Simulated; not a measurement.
SrFeO₃:
```
SrFeO3
1.0
    3.83431     0.00000     0.00000
    0.00000     3.83431     0.00000
    0.00000     0.00000     3.83431
Sr Fe O
1 1 3
Cartesian
  0.00000   0.00000   0.00000
  1.91715   1.91715   1.91715
  0.00000   1.91715   1.91715
  1.91715   0.00000   1.91715
  1.91715   1.91715   0.00000
```
The run is spin-polarised.

This is the HSE06-relaxed structure.

**Question.** All from DFT-HSE06 with PAW potentials, unless another level is named. Predict the Bader charges.

**Answer.** Sr +1.64, Fe +1.98, O -1.21 e.

Space group Pm-3m (cubic perovskite). The first step of the workflow began from a Materials Project structure, measured or hypothetical; the Crystallography Open Database copy checked does not list it. Whether it is the stable phase at ambient conditions was not checked. The cell was relaxed with HSE06 under the symmetry of its start; its stability against distortions is not shown here. Magnetic state: ferromagnetic, chosen from 4 collinear starts compared on coarse meshes with r²SCAN (ties went to the first, and starts can fall back to one state), not a proven ground state. Other orbital occupations within this spin state were not tried. For itinerant 3d metals, meta-GGAs of the SCAN family and hybrids are commonly reported to give too large moments. The hybrid run found no gap, on a coarse k-mesh.

Potentials: the later of the program's two PAW sets.
